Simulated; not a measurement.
The relaxed structure here is a generated cell of AlP: the first start was made by placing the elements on the sites of a structure type, and the end was not matched to a known phase here, so it may be hypothetical. Known forms of AlP include space group No. 216.

A relaxed structure of AlP. All values below come from PBEsol (plane waves to 420 eV, PAW, scalar-relativistic).

```
CELL_PARAMETERS angstrom
      2.59493    -2.63340     0.00000
      2.59493     2.63340     0.00000
      0.00000     0.00000     5.08038
ATOMIC_POSITIONS crystal
  Al 0.74823 0.25177 0.50000
  Al 0.25177 0.74823 0.50000
  P  0.78938 0.21062 0.00000
  P  0.21062 0.78938 0.00000
```

Determine the symmetry and give the standard cell with its independent sites.

Space group Cmmm (No. 65); a = 5.1899 Å, b = 5.2668 Å, c = 5.0804 Å, α = β = γ = 90.00°

| atom | site | symmetry | x | y | z |
|---|---|---|---|---|---|
| Al | 4j | m2m | 0.5000 | 0.2482 | 0.5000 |
| P | 4i | m2m | 0.0000 | 0.2106 | 0.0000 |

Give the shortest distances between elements (the closest pairs, up to four, under 3.6 Å).

P–P 2.22 Å; Al–P 2.55 Å; Al–Al 2.59 Å.

The volume per atom is 17.36 Å³. The density comes out as 2.77 g/cm³ and the band gap is no gap (metallic). The density of states at the Fermi level is about 0.33 states/eV/atom (0.05 eV Fermi–Dirac broadening, 13×13×9 k-mesh).

No spin polarisation in the result.

The run could not lose the symmetry of its start, so the end can be a saddle point.

It was reached from a disturbed copy of a P4/mmm (No. 123) cell, against which it lies -0.04 eV/atom.
